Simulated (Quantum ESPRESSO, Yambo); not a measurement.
A free-standing MoS$_{2}$ monolayer (symmetry P-6m2, slab cell 16.1 Å high): one geometry, one set of PBE (pw.x of Quantum ESPRESSO, ONCV potentials, without SOC) orbitals, self-energies from Yambo (6×6×1 Γ-centred k mesh, bands 2 to 94 and a 6 Ry block in the screening, 94 bands in G with the Bruneval-Gonze terminator, plasmon pole fitted at 27.2 eV, slab-truncated Coulomb interaction, stochastic integration of W near q = 0).

| level | gap K → K (eV) |
|---|---|
| PBE (Quantum ESPRESSO) | 1.78 |
| exchange only (Hartree-Fock self-energy on PBE orbitals) | 6.51 |
| G0W0@PBE, plasmon pole | ? |

Q: Some entries are withheld; supply them.

A: 
- G0W0@PBE, plasmon pole, gap K → K (eV): 2.58

Bare exchange has no screening and gives the widest gap.

Convergence of the G0W0 settings was not tested.

Geometry relaxed with PBE+D3(BJ); primitive cell a = b = 3.154 Å, c = 16.100 Å, α = β = 90.00°, γ = 120.00°.
